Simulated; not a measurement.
## How far is this B₂O₃ from the hull?

All numbers below come from DFT PBE, scalar-relativistic, plane waves, PAW. Settings: cutoff 420 eV, Γ-centred meshes spaced at most about 0.3 Å⁻¹ (2π included), Gaussian smearing. No spin polarisation.

Formation energies are uncorrected and refer to the elements' standard structures at the same level (O₂ as a molecule).

These are static total energies at zero pressure.

The competitors are the elements and 3 reference phases of this chemical system (from databases or known types: B2O, B2O3, B6O), relaxed at the same level; other known phases may be missing.

The candidate was reached from: 3-connected net, bridging atoms on its edges.

```
CELL_PARAMETERS angstrom
-3.83659 3.83659 3.83659
3.83659 -3.83659 3.83659
3.83659 3.83659 -3.83659
ATOMIC_POSITIONS crystal
B 0.75000 0.75000 0.75000
B 0.50000 0.00000 0.75000
B 0.00000 0.75000 0.50000
B 0.75000 0.50000 0.00000
O 0.62500 0.87500 0.75000
O 0.87500 0.75000 0.62500
O 0.75000 0.62500 0.87500
O 0.25000 0.87500 0.62500
O 0.62500 0.25000 0.87500
O 0.87500 0.62500 0.25000
```

Q: Where does it stand against these competitors?

A: Not the lowest form: another structure of the same formula lies lower. Its formation energy is -2.293 eV/atom. The lowest competing phase at this composition is this:

```json
{"phase": "B2O3", "space group": "P3_121 (No. 152)", "source": "Materials Project", "share of atoms": "1.0000", "ΔE_f (eV/atom)": "-2.368"}
```

The candidate lies 75 meV/atom above this phase. The candidate matches no cell in the subsets of the Crystallography Open Database and the Materials Project at hand. It is metastable at best. Shaken at random and relaxed again it fell by 76 meV/atom, so it probably isn't a firm minimum.
